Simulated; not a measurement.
Data:

GdMg2:
```
CELL_PARAMETERS angstrom
      0.00000     4.30628     4.30628
      4.30628     0.00000     4.30628
      4.30628     4.30628     0.00000
ATOMIC_POSITIONS crystal
  Gd 0.50000 0.50000 0.50000
  Gd 0.75000 0.75000 0.75000
  Mg 0.12500 0.12500 0.12500
  Mg 0.62500 0.12500 0.12500
  Mg 0.12500 0.12500 0.62500
  Mg 0.12500 0.62500 0.12500
```
The run is spin-polarised.

This is the r²SCAN-relaxed structure.

All from DFT-r²SCAN with PAW potentials, unless another level is named. Estimate the magnetic order.

ferromagnetic.

Space group Fd-3m (cubic Laves (MgCu2 type)). The workflow started from a Materials Project entry (that database holds measured and hypothetical structures alike); the Crystallography Open Database files this formula in space group No. 227, but the cells were not matched. Whether it is the stable phase at ambient conditions was not checked. The cell was relaxed with r²SCAN under the symmetry of its start; its stability against distortions is not shown here. Magnetic state: ferromagnetic, chosen from 3 collinear starts compared on coarse meshes (ties went to the first, and starts can fall back to one state), not a proven ground state. The 4f shell is in the valence, and the state reached may lie above the lowest one. Other orbital occupations within this spin state were not tried. No Hubbard U is applied. Spin–orbit coupling is left out wherever it is not named.

Potentials: the later of the program's two PAW sets.
